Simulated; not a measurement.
Eu:
```xyz
2
Lattice="3.9610 0.0000 0.0000 -1.9805 3.4303 0.0000 0.0000 0.0000 6.2557" Properties=species:S:1:pos:R:3 pbc="T T T"
Eu     1.9805     1.1434     4.6918
Eu     0.0000     2.2869     1.5639
```
The run started spin-polarised and ended ferromagnetic.

Relaxed with r²SCAN+D4.

Problem. Which orbitals make up the states near the Fermi level at the r²SCAN+D4 level (PAW)?

Solution. Within 0.5 eV of the Fermi level: Eu 4f 69 %, Eu 5d 24 %. The 4f share depends strongly on this window, whose lower edge cuts through the occupied 4f peak; at the Fermi level itself Eu 5d leads. Projections are on Löwdin-orthogonalised atomic valence shells; empty p or d shells of many metals are not among them.

Problem. Tabulate the density of states.

Solution. States/eV per cell of 2 atoms, in 0.25 eV bins, energy from the Fermi level.

| E (eV) | total | Eu 4f | Eu 5d | Eu 6s |
|---|---|---|---|---|
| -5.20 | 0.00 | 0.00 | 0.00 | 0.00 |
| -4.95 | 0.04 | 0.00 | 0.00 | 0.04 |
| -4.70 | 0.09 | 0.00 | 0.00 | 0.08 |
| -4.45 | 0.13 | 0.00 | 0.00 | 0.11 |
| -4.20 | 0.16 | 0.00 | 0.01 | 0.14 |
| -3.95 | 0.19 | 0.00 | 0.02 | 0.16 |
| -3.70 | 0.23 | 0.00 | 0.03 | 0.18 |
| -3.45 | 0.26 | 0.00 | 0.05 | 0.20 |
| -3.20 | 0.31 | 0.00 | 0.07 | 0.22 |
| -2.95 | 0.36 | 0.00 | 0.11 | 0.23 |
| -2.70 | 0.44 | 0.00 | 0.16 | 0.26 |
| -2.45 | 0.61 | 0.00 | 0.24 | 0.33 |
| -2.20 | 0.88 | 0.01 | 0.45 | 0.39 |
| -1.95 | 1.05 | 0.02 | 0.60 | 0.38 |
| -1.70 | 1.07 | 0.03 | 0.65 | 0.34 |
| -1.45 | 1.19 | 0.07 | 0.75 | 0.32 |
| -1.20 | 1.42 | 0.16 | 0.91 | 0.30 |
| -0.95 | 2.23 | 0.63 | 1.28 | 0.27 |
| -0.70 | 31.48 | 28.49 | 2.41 | 0.35 |
| -0.45 | 25.23 | 23.97 | 0.87 | 0.30 |
| -0.20 | 3.50 | 1.36 | 1.65 | 0.34 |
| 0.05 | 3.29 | 0.60 | 2.14 | 0.35 |
| 0.30 | 2.11 | 0.17 | 1.57 | 0.26 |
| 0.55 | 1.99 | 0.09 | 1.64 | 0.18 |
| 0.80 | 2.40 | 0.08 | 2.07 | 0.12 |
| 1.05 | 3.09 | 0.11 | 2.55 | 0.15 |
| 1.30 | 2.84 | 0.07 | 2.53 | 0.12 |
| 1.55 | 3.23 | 0.06 | 2.90 | 0.16 |
| 1.80 | 3.98 | 0.06 | 3.57 | 0.17 |
| 2.05 | 3.74 | 0.07 | 3.36 | 0.14 |
| 2.30 | 2.21 | 0.04 | 2.00 | 0.05 |
| 2.55 | 2.47 | 0.07 | 2.17 | 0.09 |
| 2.80 | 3.59 | 0.12 | 3.04 | 0.18 |
| 3.05 | 3.01 | 0.10 | 2.58 | 0.13 |
| 3.30 | 2.72 | 0.09 | 2.41 | 0.10 |
| 3.55 | 3.05 | 0.11 | 2.74 | 0.07 |
| 3.80 | 2.40 | 0.10 | 2.16 | 0.06 |
| 4.05 | 2.06 | 0.10 | 1.80 | 0.08 |
| 4.30 | 2.44 | 0.14 | 2.04 | 0.13 |
| 4.55 | 3.00 | 0.21 | 2.38 | 0.21 |

Space group P6_3/mmc (hcp (Mg type)). The first step of the workflow began from a Materials Project structure, measured or hypothetical; the Crystallography Open Database copy checked does not list it. It is not the phase usual at ambient conditions (space group No. 229). The cell was relaxed with r²SCAN+D4 under the symmetry of its start; whether a distortion lowers the energy is not shown. Magnetic state: ferromagnetic, chosen from 5 collinear starts compared on coarse meshes (ties went to the first, and starts can fall back to one state), not a proven ground state. Caveat: open 4f shells can settle in a state that is not the lowest. Other orbital occupations within this spin state were not tried. No Hubbard U is applied. The pairwise dispersion correction was not fitted to metals. Spin–orbit coupling is left out wherever it is not named.

Potentials: the earlier of the program's two PAW sets. The files were generated under PBE; for other functionals the program regenerates the frozen cores, and for LDA and PBEsol the local potential too.
